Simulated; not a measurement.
Input file for the program:

Input:
```yaml
crystal:
  lattice:
    - [2.7292264545, 0.0, 0.0]
    - [0.0, 2.7292264545, 0.0]
    - [0.0, 0.0, 3.7630513093]
  atoms:
    - { symbol: Fe, position: [0.0, 0.0, 0.0] }
    - { symbol: Pt, position: [0.5, 0.5, 0.5] }
kpoints:
  mp_grid: { grid: [15, 15, 11] }
  band_path:
    path:
      - [[0.0, 0.0, 0.0], [0.0, 0.5, 0.0], [0.5, 0.5, 0.0], [0.0, 0.0, 0.0], [0.0, 0.0, 0.5], [0.0, 0.5, 0.5], [0.5, 0.5, 0.5], [0.0, 0.0, 0.5]]  # Γ-X-M-Γ-Z-R-A-Z
      - [[0.0, 0.5, 0.0], [0.0, 0.5, 0.5]]  # X-R
      - [[0.5, 0.5, 0.0], [0.5, 0.5, 0.5]]  # M-A
    npoints: 12
basis: { xc_grid: 2 }
hamiltonian:
  xc: pbe
  pseudopotentials: { kind: paw }
magnetization: { spin_polarized: true }
scf:
  n_extra_bands: 10
  convergence: { dr2_threshold: 0.0000000001 }
  occupations: { method: gaussian, width: 0.1 }
checkpoint: { write: metal.run }
output:
  forces: true
  stress: true
  eigenvalues: true
  cutoff_correction: 700 eV
  dos:
    e_range: [-15.0, 12.0]
    de: 0.05
    nscf_kmesh: { grid: [23, 23, 17] }
    projected: { site_lists: { cell: [Fe, Pt] } }
```

Output (shortened):

```
Pseudopotential: Fe, paw, valence charge 16
Pseudopotential: Pt, paw, valence charge 18
Functional definition: PBE
Crystal: 2 atoms, lattice volume = 28.030 Å³
Basis set: ecut = 420 eV, 553 PW (Γ), exchange–correlation on 40×40×54 points (8 copies of the dense FFT grid, shifted against one another)
Bands: 27, of which v1, the nominal top of the filled ones, is band 17 counted from 1 (16 counted from 0)
Symmetry: 16 space group operations
Space group: P4/mmm (ITA 123), of the structure as read, at distance tolerance 3.0e-5 Å
k-points: 216 of 2475
SCF iter   1: F=—  HF=-17003.876232 eV  |F-HF|=—  |Δ(HF+E_count)|=         —  Δρ=6.02e-2 (↑3.74e-2 ↓6.02e-2)  dr2=2.11e0  dr2_m=2.15e-1  M=3.320 μB ∫|m|=3.387 μB  β_m=0.30  ethr=3.10e-3  ⟨swp⟩=4.9  Hψ=45422  notcnv=0  defer=151
Mixer restart at iter 1: flushing history
preconditioner: auto → none
SCF iter   2: F=—  HF=-17003.810102 eV  |F-HF|=—  |Δ(HF+E_count)|=   6.61e-2  Δρ=4.05e-2 (↑3.09e-2 ↓4.05e-2)  dr2=1.21e0  dr2_m=1.22e-1  M=3.310 μB ∫|m|=3.399 μB  β_m=0.65  ethr=3.10e-3  ⟨swp⟩=2.0  Hψ=17556  notcnv=0  defer=1730
SCF iter   3: F=—  HF=-17004.327944 eV  |F-HF|=—  |Δ(HF+E_count)|=   5.18e-1  Δρ=5.17e-2 (↑4.65e-2 ↓5.17e-2)  dr2=2.76e0  dr2_m=7.34e-3  M=3.392 μB ∫|m|=3.539 μB  β_m=0.44  ethr=3.10e-3  ⟨swp⟩=3.2  Hψ=22355  notcnv=0  defer=1793
SCF iter   4: F=—  HF=-17003.947606 eV  |F-HF|=—  |Δ(HF+E_count)|=   3.80e-1  Δρ=5.30e-3 (↑5.30e-3 ↓4.78e-3)  dr2=7.01e-3  dr2_m=2.77e-3  M=3.296 μB ∫|m|=3.455 μB  β_m=0.64  ethr=3.10e-3  ⟨swp⟩=2.3  Hψ=19810  notcnv=0  defer=1846
SCF iter   5: F=—  HF=-17003.962446 eV  |F-HF|=—  |Δ(HF+E_count)|=   1.48e-2  Δρ=2.03e-3 (↑2.03e-3 ↓8.56e-4)  dr2=1.08e-3  dr2_m=2.42e-4  M=3.288 μB ∫|m|=3.463 μB  β_m=0.81  ethr=2.06e-5  ⟨swp⟩=2.4  Hψ=23195  notcnv=0  defer=1785
SCF iter   6: F=—  HF=-17003.963224 eV  |F-HF|=—  |Δ(HF+E_count)|=   7.78e-4  Δρ=3.39e-4 (↑1.72e-4 ↓3.39e-4)  dr2=4.16e-5  dr2_m=1.06e-5  M=3.286 μB ∫|m|=3.465 μB  β_m=0.81  ethr=3.17e-6  ⟨swp⟩=2.1  Hψ=15283  notcnv=0  defer=1786
SCF iter   7: F=—  HF=-17003.963239 eV  |F-HF|=—  |Δ(HF+E_count)|=   1.57e-5  Δρ=2.32e-4 (↑2.32e-4 ↓1.47e-4)  dr2=2.45e-5  dr2_m=1.68e-6  M=3.286 μB ∫|m|=3.466 μB  β_m=0.76  ethr=1.22e-7  ⟨swp⟩=2.2  Hψ=17681  notcnv=0  defer=1786
SCF iter   8: F=—  HF=-17003.963237 eV  |F-HF|=—  |Δ(HF+E_count)|=   2.23e-6  Δρ=6.28e-5 (↑2.90e-5 ↓6.28e-5)  dr2=1.79e-6  dr2_m=3.96e-7  M=3.285 μB ∫|m|=3.466 μB  β_m=0.87  ethr=7.21e-8  ⟨swp⟩=2.2  Hψ=15594  notcnv=0  defer=1786
SCF iter  12: F=-17003.963238 eV  HF=-17003.963238 eV  |F-HF|=7.28e-12  |Δ(HF+E_count)|=  7.28e-12  Δρ=9.42e-8 (↑9.42e-8 ↓8.73e-8)  dr2=1.09e-11  dr2_m=3.07e-13  M=3.285 μB ∫|m|=3.466 μB  ethr=1.00e-12  ⟨swp⟩=7.1  Hψ=52088  notcnv=0
SCF 1 converged in 12 iterations: F = -17003.963238 eV  dr2 = 1.09e-11
NSCF: frozen V_eff on 111 k-points
NSCF: frozen V_eff on 702 k-points
SCF converged after 12 iterations
Magnetization: 3.2853 μB (18.6426 up, 15.3574 down)
Absolute magnetization: 3.4672 μB (∫|ρ↑−ρ↓|, with the PAW one-centre terms)
Spin contamination: 0.0914 ħ² per cell (⟨S²⟩ above its minimum at these occupations)
Per-site moments (μB) at R_I (Å): [(2.9728943468266698, 1.111798640547247), (0.3814159513538792, 1.111798640547247)]
Free energy (F): -17003.963238 eV
Harris-Foulkes:  -17003.963238 eV  (|F-HF|=7.28e-12)
Internal energy: -17003.957254 eV  (E = F + TS)
E sigma→0 (E₀):  -17003.960246 eV
Entropy (-TS):   -0.005984 eV (-2.992 meV/atom)
Estimated correction to a cutoff of 700 eV: -0.006298 eV
Fermi energy:    20.164283 eV
--- Per-component energies (eV) ---
  E_band       = -379.723901
  E_kinetic    = 983.503967
  E_local      = -3687.662935  (includes V_loc(G=0)·N_el)
  E_nonlocal   = 422.019932
  E_hartree    = 1473.024092
  E_xc         = -378.771804
  E_vxc        = -453.412294  (∫ρ·V_xc dr)
  E_paw        = -10822.140774  (= ΣΔE_a)
  E_vpaw       = -590.221970  (= ΣTr[D̂ρ^β])
  E_aug_tail   = 0.001107  (compensation charges beyond the density's cutoff)
  E_ewald      = -4993.930838
  E_smearing   = -0.005984  (= −TS)
  E_closure    = 0.000000  (closes the sum)
  Σ components = -17003.963238   (vs F -17003.963238, Δ=0.00e0)
  [band-id]    e_kinetic+e_local+e_nonlocal+2·e_hartree+e_vxc+e_vpaw+e_augmentation_tail = -379.724010   (vs E_band -379.723901, Δ=-1.09e-4)
--- Forces (eV/Å), atoms counted from 1 ---
  atom   1  Fe     0.00000000     0.00000000     0.00000000
  atom   2  Pt     0.00000000     0.00000000     0.00000000
  max |Σ_I F_I| component: 0.0 eV/Å
--- Stress (GPa, compression-positive) ---
        0.000861       0.000000       0.000000
        0.000000       0.000861       0.000000
        0.000000       0.000000       0.000271
  P = ⅓ Tr σ = 0.0007 GPa (0.007 kbar)
--- Band table (eV; the first three rows and the last of 432) ---
  k-point 0 ↑: bands = ["-78.4541", "-68.6918", "-34.8979", "-34.6043", "-34.6043", "-32.6631", "-32.5677", "-32.5677", "10.6528", "13.8966", "14.0840", "16.7746", "16.7746", "17.2336", "18.0696", "18.2051", "19.6427", "19.7466", "19.7466", "22.2639", …
  k-point 1 ↑: bands = ["-78.4541", "-68.6918", "-34.8972", "-34.6041", "-34.6041", "-32.6646", "-32.5679", "-32.5679", "10.7537", "13.9397", "14.1128", "16.8154", "16.8154", "17.1894", "18.0856", "18.1561", "19.6234", "19.6523", "19.6523", "21.7495", …
  k-point 2 ↑: bands = ["-78.4541", "-68.6918", "-34.8952", "-34.6036", "-34.6036", "-32.6687", "-32.5684", "-32.5684", "11.0468", "14.0589", "14.1938", "16.9371", "16.9371", "17.0670", "18.0175", "18.1307", "19.3922", "19.3922", "19.5694", "20.5895", …
  k-point 215 ↓: bands = ["-78.1827", "-65.2601", "-32.5417", "-32.5411", "-32.3203", "-31.4289", "-31.4074", "-31.4069", "14.3619", "15.5529", "15.5870", "17.9802", "18.7617", "18.8466", "19.0402", "21.0003", "21.0554", "21.8929", "26.7368", "27.5597", …
```

Cost: very roughly 90 core-seconds on shared cores.

The PBE relaxation kept the symmetry of its start. The run started spin-polarised, with moments set on both sites (not shown in the input). The final state is ferromagnetic, chosen from 5 collinear starts compared on coarse meshes (ties went to the first, and starts can fall back to one state), not a proven ground state. Textbook magnetic order: ferromagnetic. Scalar-relativistic: spin–orbit coupling is off unless named, which matters more the heavier the elements.

Potentials: the later of the program's two PAW sets.

The program is a plane-wave DFT code.
